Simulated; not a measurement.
A starting guess for Te:

```yaml
crystal:
  lattice:
    - [4.45600, 0.00000, 0.00000]
    - [-2.22800, 3.85901, 0.00000]
    - [0.00000, 0.00000, 5.92100]
  atoms:
    - { symbol: Te, position: [0.26360, 0.00000, 0.33333] }
    - { symbol: Te, position: [0.00000, 0.26360, 0.66667] }
    - { symbol: Te, position: [0.73640, 0.73640, 0.00000] }
```

**Question.** What pressure and largest force component does plane-wave PAW LDA find here?

**Answer.** -1.3 GPa and 0.19 eV/Å.

**Question.** Cell and atoms are relaxed under the start's symmetry. What changes?

**Answer.** The volume shrinks by 7.4 % and the energy changes by -21 meV/atom; space group P3_121. Structure at the end of this first relaxation, on a coarse k-mesh:
```yaml
crystal:
  lattice:
    - [4.28079, 0.00000, 0.00000]
    - [-2.14039, 3.70727, 0.00000]
    - [0.00000, 0.00000, 5.94391]
  atoms:
    - { symbol: Te, position: [0.28390, 0.00000, 0.33333] }
    - { symbol: Te, position: [0.00000, 0.28390, 0.66667] }
    - { symbol: Te, position: [0.71610, 0.71610, 0.00000] }
```

The cell was relaxed with LDA under the symmetry of its start. A crystal of weakly bound chains computed without a dispersion correction: the cell and the soft elastic constants depend strongly on that. Spin–orbit coupling is left out wherever it is not named.

Potentials: the earlier of the program's two PAW sets. The files were generated under PBE; for other functionals the program regenerates the frozen cores, and for LDA and PBEsol the local potential too.
